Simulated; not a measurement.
Input:

TiPbO3 (tetragonal-perovskite type, space group P4mm)

```yaml
crystal:
  lattice:
    - [3.83823, 0.00000, 0.00000]
    - [0.00000, 3.83823, 0.00000]
    - [0.00000, 0.00000, 4.78543]
  atoms:
    - { symbol: Ti, position: [0.50000, 0.50000, 0.48123] }
    - { symbol: Pb, position: [0.00000, 0.00000, 0.04021] }
    - { symbol: O, position: [0.50000, 0.50000, 0.84479] }
    - { symbol: O, position: [0.50000, 0.00000, 0.36989] }
    - { symbol: O, position: [0.00000, 0.50000, 0.36989] }
```

Scan: atom 3 (O, nearest neighbour Ti at 1.740 Å; its periodic images, 3.8 Å or more away, move with it) is displaced along Cartesian [110], direction (0.707, 0.707, 0.000) in Cartesian axes, by s. The other atoms stay.

All values below come from PBE (plane waves to 420 eV, PAW, scalar-relativistic). k mesh 7×7×6 (Γ-centred), Fermi-Dirac smearing 0.05 eV. E stands for the smeared free energy. Spin-orbit coupling is left out, though Pb is heavy. The PAW data are the program's earlier set. TiPbO3 is run without spin polarisation. TiPbO3 was relaxed with its symmetry unable to fall. The zero of ΔE is the undisplaced structure.

The scan covers s from -0.170 to 0.170 Å in 11 points.

### Question
Is the energy the same for equal positive and negative displacements?

### Answer
Even: the same for both signs. With its periodic images moving along, the atom's site symmetry in this cell is 4mm.

### Question
What is the force constant k = d²E/ds² of this move at s = 0?

### Answer
2.86 eV/Å².

(For displaced atoms, the force is minus the slope of the energy, and its curvature is a force constant, which sets phonon frequencies.)
